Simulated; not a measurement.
IrOs₃ (Cu3Au type, space group No. 221) under volume change, PBE in a plane-wave PAW code, scaled uniformly.

```tsv
V (Å³/atom)	E − E(relaxed) (meV/atom)	P (GPa)
13.054	166.6	45.29
13.484	69.5	27.49
13.915	16.4	12.54
14.345	0.0	0.00
14.776	14.5	-10.51
15.206	54.9	-19.31
15.636	117.0	-26.65
```

Problem. What does a third-order Birch–Murnaghan fit give for V₀, B₀ and B′?

Solution. V₀ = 14.35 Å³/atom, B₀ = 382 GPa, B′ = 4.9.

Space group Pm-3m (Cu3Au type). The start of the workflow was typed in or built on a structure type; neither database checked (COD, Materials Project) lists it. Its standing as an ambient phase is unchecked. The cell was relaxed with PBE under the symmetry of its start; whether a distortion lowers the energy is not shown. No spin polarisation was allowed. Spin–orbit coupling is left out wherever it is not named.

Potentials: the earlier of the program's two PAW sets.
